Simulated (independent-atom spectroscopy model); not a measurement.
## X-ray reflectivity of Si / SrTiO₃

Model calculation of the specular X-ray reflectivity by Parratt recursion with Névot-Croce roughness and Henke factors; no beam divergence or background; θ is the grazing angle of incidence, not 2θ. Photon energy 10000 eV; layers from the top.

```
 layer  density (g/cm³)  thickness (nm)  roughness of its top (nm)
    Si             2.33            3.44                       0.87
SrTiO₃             5.12       substrate                       0.25
```

```
θ (°)  log₁₀ R
  0.1    -0.01
 0.15    -0.02
  0.2    -0.03
 0.25    -0.18
  0.3    -1.27
 0.35    -1.89
  0.4    -2.44
 0.45    -3.00
  0.5    -3.58
 0.55    -3.97
  0.6    -3.93
 0.65    -3.80
  0.7    -3.72
 0.75    -3.69
  0.8    -3.71
 0.85    -3.75
  0.9    -3.82
 0.95    -3.90
    1    -4.00
 1.05    -4.11
  1.1    -4.23
 1.15    -4.36
  1.2    -4.49
 1.25    -4.63
  1.3    -4.76
 1.35    -4.88
  1.4    -4.98
 1.45    -5.07
  1.5    -5.15
 1.55    -5.21
  1.6    -5.27
 1.65    -5.33
  1.7    -5.38
 1.75    -5.43
  1.8    -5.49
 1.85    -5.54
  1.9    -5.60
 1.95    -5.66
    2    -5.72
 2.05    -5.78
```

The reflectivity stays below one half from 0.3° on. Away from its ends the grid shows 1 minimum deeper than 0.02 in log₁₀ R, and log₁₀ R is -5.8 at 2.05°.
